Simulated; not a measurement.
**Question.** Each is relaxed and computed with plane-wave PAW PBEsol. Which is the only metal?
A) SrSnS3, Pnma (Pearson symbol oP20)
B) SnS2, I-42d (Sn on 4a, S on 8d)
C) SnGe, Pmma (Ge on 2e, Ge on 2f, Sn on 2e, Sn on 2f)
D) ZnSnO3, R3c (Zn on 6a, Sn on 6a, O on 18b)

**Answer.** C, SnGe, Pmma (Ge on 2e, Ge on 2f, Sn on 2e, Sn on 2f). SnGe: metal; ZnSnO3: gap 1.25 eV (direct); SnS2: gap 1.74 eV (direct); SrSnS3: gap 0.66 eV (indirect). Typed or built starts, not in the databases checked: SnGe, Pmma (Ge on 2e, Ge on 2f, Sn on 2e, Sn on 2f). Not the usual ambient phase: SnS2, I-42d (Sn on 4a, S on 8d). Standing as an ambient phase not checked: SrSnS3, Pnma (Pearson symbol oP20). All cells were relaxed under the symmetry of their starts (and spin orders); stability against distortions was not tested throughout. Spin–orbit coupling is left out wherever it is not named.

Potentials: the later of the program's two PAW sets.
